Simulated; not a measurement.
YCuO$_{2}$:
```xyz
4
Lattice="1.7664 1.0198 5.6665 -1.7664 1.0198 5.6665 0.0000 -2.0396 5.6665" Properties=species:S:1:pos:R:3 pbc="T T T"
Y      0.0000     0.0000     8.4998
Cu     0.0000     0.0000     0.0000
O      0.0000     0.0000     1.8085
O      0.0000     0.0000    15.1911
```

Relaxed with r²SCAN. Independent-particle spectrum: no excitons, no local fields, no scissors shift; 0.1 eV broadening; ε₁ of the summed bands alone.

Task: Tabulate the dielectric function from DFT-r²SCAN with PAW potentials.

Result: 

| E (eV) | ε₁ xx | ε₂ xx | ε₁ zz | ε₂ zz |
|---|---|---|---|---|
| 0.0 | 4.84 | 0.00 | 4.05 | 0.00 |
| 0.5 | 4.88 | 0.00 | 4.07 | 0.00 |
| 1.0 | 5.00 | 0.00 | 4.13 | 0.00 |
| 1.5 | 5.24 | 0.00 | 4.24 | 0.00 |
| 2.0 | 5.67 | 0.00 | 4.43 | 0.00 |
| 2.5 | 6.55 | 0.00 | 4.77 | 0.00 |
| 3.0 | 9.71 | 1.45 | 5.66 | 0.26 |
| 3.5 | 9.12 | 6.46 | 6.09 | 1.57 |
| 4.0 | -0.61 | 9.46 | 4.46 | 5.19 |
| 4.5 | 0.86 | 3.10 | 3.35 | 0.67 |
| 5.0 | 1.95 | 2.93 | 4.60 | 1.40 |
| 5.5 | 1.48 | 1.76 | 4.75 | 1.56 |
| 6.0 | 2.43 | 1.40 | 6.89 | 2.00 |
| 6.5 | 3.20 | 2.05 | 5.74 | 8.79 |
| 7.0 | 2.98 | 1.38 | 2.20 | 4.14 |
| 7.5 | 3.62 | 3.06 | 1.99 | 3.89 |
| 8.0 | 2.75 | 3.88 | 2.25 | 4.15 |
| 8.5 | 2.49 | 3.94 | 2.18 | 3.24 |
| 9.0 | 1.47 | 3.04 | 2.41 | 3.65 |
| 9.5 | 2.21 | 3.34 | -0.12 | 3.86 |
| 10.0 | 1.34 | 3.11 | -0.58 | 2.81 |
| 10.5 | 0.87 | 3.65 | 0.48 | 2.63 |
| 11.0 | 0.36 | 1.86 | 0.00 | 2.07 |
| 11.5 | 1.62 | 2.83 | 0.47 | 1.75 |
| 12.0 | 0.60 | 3.40 | 0.53 | 2.43 |

Task: From ε at 3.5 eV (xx: 9.12 + 6.46i), find n, k, the normal reflectivity and the absorption coefficient.

Result: n = 3.19, k = 1.014, R = 31 %, α = 2kE/ħc = 360000 cm⁻¹.

With all bands, ε∞ without local fields is 5.00 (xx = yy), 4.22 (zz).

Space group R-3m. The workflow started from a Materials Project entry (that database holds measured and hypothetical structures alike); the Crystallography Open Database copy checked does not list it. Its standing as an ambient phase is unchecked. The cell was relaxed with r²SCAN under the symmetry of its start; whether a distortion lowers the energy is not shown. The run is not spin-polarised. No Hubbard U is applied. Spin–orbit coupling is left out wherever it is not named.

Potentials: the later of the program's two PAW sets.
